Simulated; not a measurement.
LiYSe2, ordered on the rocksalt lattice (R-3m) with 4 atoms a cell, relaxed with r2SCAN, was run in a PAW code under altered settings. All numbers are computed, without spin polarisation but where a row says otherwise.

```
CELL_PARAMETERS angstrom
2.03173 1.17302 6.49191
-2.03173 1.17302 6.49191
0.00000 -2.34604 6.49191
ATOMIC_POSITIONS crystal
Li 0.00000 0.00000 0.00000
Y 0.50000 0.50000 0.50000
Se 0.25058 0.25058 0.25058
Se 0.74942 0.74942 0.74942
```

The base run's other keys:
```yaml
kpoints:
  mp_grid: { grid: [4, 4, 4] }
hamiltonian:
  xc: hse06
scf:
  occupations: { method: fixed }
  n_extra_bands: 5
```

It takes 17 iterations with 1821 plane waves at 420 eV and 13 k points, and leaves a mean stress of -0.34 GPa. The gap over this mesh is 2.391 eV. It ran on 4 threads of Arm Neoverse V2 (shared host).

Outcomes, with energy and stress as changes against the base:
```tsv
setting	outcome	ΔF (meV/atom)	Δ mean stress (GPa)	gap on the mesh (eV)	iterations	wall time
PBE hybrid, exx coeff 0.15, omega 0.5 1/Å	converged	–	+0.5	1.792	15	19 s
scf.exx.max_outer_iter: 1	refused	–	–	–	–	0.94 s
scf.occupations: cold 0.05	converged	0.0	0.0	2.390	17	21 s
scf.max_iter: 1	not converged	–	–	–	1	1.5 s
```
A dash marks a value that wasn't obtained or can't be compared. Stress is positive in compression. The base took 22 s.

- PBE hybrid, exx coeff 0.15, omega 0.5 1/Å. That is 15 % exact exchange, screened with ω = 0.5 1/Å, against HSE06's 25 % screened at 0.208 1/Å. The mean stress moves by +0.5 GPa and the gap on the mesh by -0.599 eV (to 1.792). Totals of different functionals aren't comparable.
- scf.exx.max_outer_iter: 1. It is rejected at once. Error: invalid value for `scf.exx.max_outer_iter`: an exchange loop that starts behind the semilocal warm-up accepts no state before cycle 2, and this deck runs one: type 2 or more, or drop the key
- scf.max_iter: 1. The run did not converge. It stopped after 1 iteration; the base needs 17. Nothing that it printed is a property of the solid. Error: did not converge after 1 iteration: dr2 = 1.48e-3 (threshold 1.00e-7), under the density mixer `msr1`, which `scf.mixing.algorithm: auto` chose by the deck's other keys (type `scf.mixing.algorithm: msr1` to keep it); this SCF is the semilocal warm-up of a hybrid solve, ahead of its exchange loop […]

Within 1 meV an atom, 0.1 GPa and 0.005 eV of the base stay: scf.occupations: cold 0.05.

The runs are scalar-relativistic, without spin-orbit coupling.

The program warns that its thresholds are loose for a hybrid's stress.
